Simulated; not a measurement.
AlCo3B (anti-perovskite) was relaxed and computed twice (plane waves, PAW), once with PBE and once with r²SCAN.

```json
[
 {"": "cell", "run 1": "a = b = c = 3.7640 Å, α = β = γ = 90.00°", "run 2": "a = 3.744 Å, b = 3.744 Å, c = 3.744 Å, α = 90.00°, β = 90.00°, γ = 90.00°"},
 {"": "ΔH_f (eV/atom)", "run 1": "-0.27", "run 2": "-0.14"},
 {"": "B₀ by P(V) fit (GPa)", "run 1": "202", "run 2": "187"},
 {"": "spin order, net moment (μB/atom)", "run 1": "ferromagnetic; net 0.21", "run 2": "ferromagnetic; net 0.41"}
]
```

Problem. Which run used which functional?

Solution. Run 1 is PBE, run 2 is r²SCAN.

Spin orders computed, not proven ground states: AlCo3B, anti-perovskite with PBE ferromagnetic; AlCo3B, anti-perovskite with r²SCAN ferromagnetic. Typed or built starts, not in the databases checked: AlCo3B, anti-perovskite. All cells were relaxed under the symmetry of their starts (and spin orders); stability against distortions was not tested throughout.

Potentials: the later of the program's two PAW sets.

The program is a plane-wave DFT code.

Formation energies count from the lowest solids of the elements computed at the same level, not from gases.
